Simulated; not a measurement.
Relaxed-ion elastic tensor of TaRu (rock salt, Fm-3m) in GPa (Voigt order), plane-wave PAW r²SCAN; density 13.56 g/cm³, 17.26 Å³ per atom.

```
  392    126    126    0.0    0.0    0.0
  126    392    126    0.0    0.0    0.0
  126    126    392    0.0    0.0    0.0
  0.0    0.0    0.0  -19.3    0.0    0.0
  0.0    0.0    0.0    0.0  -19.3    0.0
  0.0    0.0    0.0    0.0    0.0  -19.3
```

Is the crystal mechanically stable?

No: the smallest eigenvalue of C is -19.3 GPa.

The start of the workflow was typed in or built on a structure type; neither database checked (COD, Materials Project) lists it. COD files the formula under space group No. 123, 221, so this cell is another polymorph or a model. Its standing as an ambient phase is unchecked. Symmetry was held in the r²SCAN relaxation. At this level the phase is mechanically unstable. The run is not spin-polarised. Its formation energy is positive at this level, and with a negative shear constant the cell isn't metastable either. As this level gives no gap, shear constants depend on the k-mesh and smearing (Fermi–Dirac, 0.1 eV here). Spin–orbit coupling is left out wherever it is not named.

Potentials: the earlier of the program's two PAW sets. The files were generated under PBE; for other functionals the program regenerates the frozen cores, and for LDA and PBEsol the local potential too.
